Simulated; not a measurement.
A distorted cell of Cu3Pt (Cu3Au type):

```
Cu3Pt
1.0
    3.84820     0.00000     0.00000
    0.00000     3.84820     0.00000
    0.00000     0.00000     3.84820
Cu Pt
3 1
Direct
  0.00000   0.50000   0.50000
  0.50000   0.00000   0.50000
  0.50000   0.50000   0.00000
  0.00000   0.00000   0.00000
```

Method: PBE (plane waves to 420 eV, PAW, scalar-relativistic). k mesh 13×13×13 (Γ-centred), Fermi-Dirac smearing 0.05 eV. E stands for the smeared free energy. Stress and pressure are positive under compression. Cu3Pt is run without spin polarisation. Cu3Pt was relaxed with its symmetry unable to fall. Spin-orbit coupling is left out, though Pt is heavy.

### Question
Give the stress tensor in GPa and the pressure.

### Answer
```
  -12.5      0.0      0.0
    0.0    -12.5      0.0
    0.0      0.0    -12.5
```
The pressure, a third of the trace, is -12.5 GPa.

### Question
It is the relaxed cell scaled evenly to V/V₀ = 1.100, atoms relaxed where free. What is its energy relative to the relaxed cell?

### Answer
56 meV/atom.

(A scan under strain: stresses follow from slopes of the energy per volume, elastic moduli from its curvatures.)
